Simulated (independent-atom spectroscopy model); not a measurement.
# SmIn₂Cu₉: electron backscattering and penetration

Material: SmIn₂Cu₉, density 8.781 g/cm³ (from a DFT-relaxed cell). Simulated by single-scattering Monte Carlo in a thick homogeneous target (6000 tracks per energy, so values carry statistical noise): Dirac partial-wave elastic cross sections of free atoms and continuous slowing down by the Joy-Luo formula, without straggling or secondary electrons. Tracks are followed down to 3 % of the beam energy or 100 eV, whichever is larger.

Beam tilt 45° from the normal.

```tsv
beam (keV)	backscatter coefficient	mean exit energy / beam energy	depth holding 99 % of tracks (nm)	median deposition depth (nm)	radius holding 90 % of exits (nm)
3	0.43	0.72	52	13	29
5	0.44	0.74	110	29	63
20	0.45	0.76	1000	280	600
```

Run: 0.85 s of CPU time on 1 thread of Intel(R) Xeon(R) Processor @ 2.60GHz (shared host), peak memory 0.87 GiB.
